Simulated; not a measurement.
Input:

Input:
```yaml
crystal:
  lattice:
    - [3.4145321726, 0.0, 0.0]
    - [-1.7072660863, 2.9570716035, 0.0]
    - [0.0, 0.0, 5.6236206947]
  atoms:
    - { symbol: Tm, position: [0.3333333333, 0.6666666667, 0.75], spin: 1.1 }
    - { symbol: Tm, position: [0.6666666667, 0.3333333333, 0.25], spin: 1.1 }
kpoints:
  mp_grid: { grid: [14, 14, 7] }
basis: { xc_grid: 2 }
hamiltonian:
  xc: lda
  pseudopotentials: { kind: paw }
magnetization: { spin_polarized: true }
scf:
  occupations: { method: gaussian, width: 0.1 }
relax:
  f_tol: 0.002
  max_steps: 60
  cell: { stress_tol: 0.008 }
output: { eigenvalues: true, populations: true }
```

Output (shortened):

```
WARN where an SCF of this run starts from atoms to list the orders of its open shells, Tm (sites 0, 1, from 0) starts with 1.50 μB on its 4f shell, in the …
Tm: projections on atomic orbitals take those of the free atom [Kr 4d10] 4f13 5s2 5p6 5d0 6s2, of charge +0.00 (hamiltonian.pseudopotentials.projection_atoms) …
Pseudopotential: Tm, paw, valence charge 23
Functional definition: SPW92
Crystal: 2 atoms, lattice volume = 56.782 Å³
Basis set: ecut = 420 eV, 1099 PW (Γ), exchange–correlation on 48×48×80 points (8 copies of the dense FFT grid, shifted against one another)
Bands: 30, of which v1, the nominal top of the filled ones, is band 23 counted from 1 (22 counted from 0)
Symmetry: 24 space group operations
Space group: P63/mmc (ITA 194), of the structure as read, at distance tolerance 3.8e-5 Å
k-points: 96 of 1372
Starting moments: Σ|m| = 2.2 μB on 2 of 2 sites
Mixer restart at iter 1: flushing history
spin=Collinear: Kerker preconditioning applied to the charge; magnetization (m = ρ↑ − ρ↓) channel mixes plain (no charge-response kernel on spin).
SCF 1 converged in 14 iterations: F = -25364.484334 eV  dr2 = 2.17e-9
relax step   1: F+E_penalty+E_count = -25364.48433394 eV  Δ(F+E_penalty+E_count) = +0.000e0 eV  max|allowed force component| = 6.939e-18 eV/Å  Δτ_max = 0.0000 Å  P = -0.016 GPa  Ω = 56.782 Å³  (14 SCF iters, dr2 threshold 1.00e-7 eV, accepted)
Crystal: 2 atoms, lattice volume = 56.760 Å³
Starting moments: Σ|m| = 2.2 μB on 2 of 2 sites; this step starts from the density that it was given
spin=Collinear: Kerker preconditioning applied to the charge; magnetization (m = ρ↑ − ρ↓) channel mixes plain (no charge-response kernel on spin).
SCF 2 converged in 8 iterations: F = -25364.484355 eV  dr2 = 4.66e-9
relax step   2: F+E_penalty+E_count = -25364.48435500 eV  Δ(F+E_penalty+E_count) = -2.107e-5 eV  max|allowed force component| = 2.313e-17 eV/Å  Δτ_max = 0.0000 Å  P = -0.007 GPa  Ω = 56.760 Å³  energy of the carried Pulay correction = +7.569e-6 eV  (8 SCF …
Crystal: 2 atoms, lattice volume = 56.743 Å³
spin=Collinear: Kerker preconditioning applied to the charge; magnetization (m = ρ↑ − ρ↓) channel mixes plain (no charge-response kernel on spin).
SCF 3 converged in 7 iterations: F = -25364.484362 eV  dr2 = 1.16e-9
relax step   3: F+E_penalty+E_count = -25364.48436247 eV  Δ(F+E_penalty+E_count) = -7.465e-6 eV  max|allowed force component| = 4.626e-18 eV/Å  Δτ_max = 0.0000 Å  P = +0.000 GPa  Ω = 56.743 Å³  energy of the carried Pulay correction = +1.342e-5 eV  (7 SCF …
Crystal: 2 atoms, lattice volume = 56.743 Å³
spin=Collinear: Kerker preconditioning applied to the charge; magnetization (m = ρ↑ − ρ↓) channel mixes plain (no charge-response kernel on spin).
SCF 4 converged in 9 iterations: F = -25364.484354 eV  dr2 = 2.52e-13
relax step   4: F+E_penalty+E_count = -25364.48435405 eV  Δ(F+E_penalty+E_count) = +8.414e-6 eV  max|allowed force component| = 2.313e-18 eV/Å  Δτ_max = 0.0000 Å  P = +0.000 GPa  Ω = 56.743 Å³  stress off target by 4.94e-4 GPa  SCF on the basis re-selected at …
the relaxation's final electronic state is not compared with the one that a single-point calculation of its input finds at the relaxed geometry …
SCF converged after 9 iterations
Stability not checked: this state was not tested for a lower state beside it, because too few of the mixer's solves of this state at the end of the SCF gave a …
Magnetization: 2.2351 μB (24.1175 up, 21.8825 down)
Absolute magnetization: 2.6004 μB (∫|ρ↑−ρ↓|, with the PAW one-centre terms)
Spin contamination: 0.1385 ħ² per cell (⟨S²⟩ above its minimum at these occupations)
Per-site moments (μB) at R_I (Å): [(1.170788912851694, 1.4088137698434018), (1.1707889128516962, 1.4088137698434018)]
Free energy (F): -25364.484354 eV
Harris-Foulkes:  -25364.484354 eV  (|F-HF|=3.64e-12)
Internal energy: -25364.340649 eV  (E = F + TS)
E sigma→0 (E₀):  -25364.412501 eV
Entropy (-TS):   -0.143705 eV (-71.853 meV/atom)
Fermi energy:    13.006544 eV
--- Per-component energies (eV) ---
  E_band       = 97.655083
  E_kinetic    = 714.054034
  E_local      = -11819.966339  (includes V_loc(G=0)·N_el)
  E_nonlocal   = 2998.175060
  E_hartree    = 4954.626311
  E_xc         = -331.948010
  E_vxc        = -393.416220  (∫ρ·V_xc dr)
  E_paw        = -14670.027697  (= ΣΔE_a)
  E_vpaw       = -1310.444006  (= ΣTr[D̂ρ^β])
  E_aug_tail   = 0.000003  (compensation charges beyond the density's cutoff)
  E_ewald      = -7213.309559
  E_core_change = 4.055548  (= ΣΔE_core)
  E_smearing   = -0.143705  (= −TS)
  E_closure    =  0.000000  (closes the sum)
  Σ components = -25364.484354   (vs F -25364.484354, Δ=0.00e0)
--- Forces (eV/Å), atoms counted from 1 ---
  atom   1  Tm     0.00000000     0.00000000     0.00000000
  atom   2  Tm     0.00000000     0.00000000     0.00000000
  max |Σ_I F_I| component: 4.63e-18 eV/Å
--- Stress (GPa, compression-positive) ---
        0.000277       0.000000       0.000000
        0.000000       0.000277       0.000000
        0.000000       0.000000       0.000494
  P = ⅓ Tr σ = 0.0003 GPa (0.003 kbar)
--- Band table (eV; the first three rows and the last of 192) ---
  k-point 0 ↑: bands = ["-37.0953", "-37.0391", "-10.7744", "-10.0886", "-10.0886", "-9.9915", "-9.9890", "-9.9890", "7.6471", "10.9847", "11.7717", "11.7917", "11.8211", "11.8992", "11.9004", "11.9004", "11.9357", "11.9357", "12.0489", "12.0489", "12.1262", …
  k-point 1 ↑: bands = ["-37.0925", "-37.0419", "-10.7384", "-10.0837", "-10.0837", "-10.0334", "-9.9940", "-9.9940", "7.8024", "10.8464", "11.7636", "11.8036", "11.8041", "11.8965", "11.8997", "11.8997", "11.9309", "11.9309", "12.0566", "12.0566", "12.1278", …
  k-point 2 ↑: bands = ["-37.0847", "-37.0497", "-10.6361", "-10.1488", "-10.0700", "-10.0700", "-10.0079", "-10.0079", "8.2467", "10.3982", "11.7541", "11.7722", "11.8258", "11.8873", "11.8993", "11.8993", "11.9201", "11.9201", "12.0763", "12.0763", …
  k-point 95 ↓: bands = ["-36.5457", "-36.5446", "-10.3266", "-10.3162", "-10.1640", "-10.1140", "-9.8170", "-9.8050", "12.3640", "12.4544", "12.6474", "12.7075", "12.7914", "12.7916", "12.8282", "12.8310", "12.8483", "12.8486", "12.9332", "12.9380", …
--- Relaxed structure (3 steps of the walk, 3 accepted, 1 SCFs on fresh bases) ---
  F+E_penalty+E_count = -25364.48435405 eV   max|allowed force component| = 2.313e-18 eV/Å   (the final SCF, on the basis selected at the relaxed cell)
  cell:  # Å, volume = 56.7428 Å³
    - [3.415306108711277, 0.0, 0.0]
    - [-1.7076530543556385, 2.957741851844143, 0.0]
    - [0.0, 0.0, 5.617212131007656]
  atoms:
    - { symbol: Tm, position: [0.33333333333333337, 0.6666666666666667, 0.75] }
    - { symbol: Tm, position: [0.6666666666666666, 0.33333333333333337, 0.25000000000000006] }
--- Löwdin populations: 2 sites ---
  site symbol       q [e]    m [muB]
     0     Tm     22.9884     1.1173
     1     Tm     22.9884     1.1173
  spilling = 0.000503 (of n_electrons = 46.000000)
```

Cost: around 110 core-seconds (rough) on shared cores.

Space group P6_3/mmc (hcp (Mg type)). Symmetry was held in the LDA relaxation. The runs shown start from the moments given; the last run of the workflow is ferromagnetic, chosen from 2 collinear starts compared on coarse meshes (ties went to the first, and starts can fall back to one state), not a proven ground state. Textbook magnetic order: modulated, then ferrimagnetic on cooling. Caveat: open 4f shells can settle in a state that is not the lowest. The program gave a warning on the electronic state, which may not be the lowest. No Hubbard U is applied. Spin–orbit coupling is left out wherever it is not named.

Potentials: the later of the program's two PAW sets.

The program is a plane-wave DFT code.
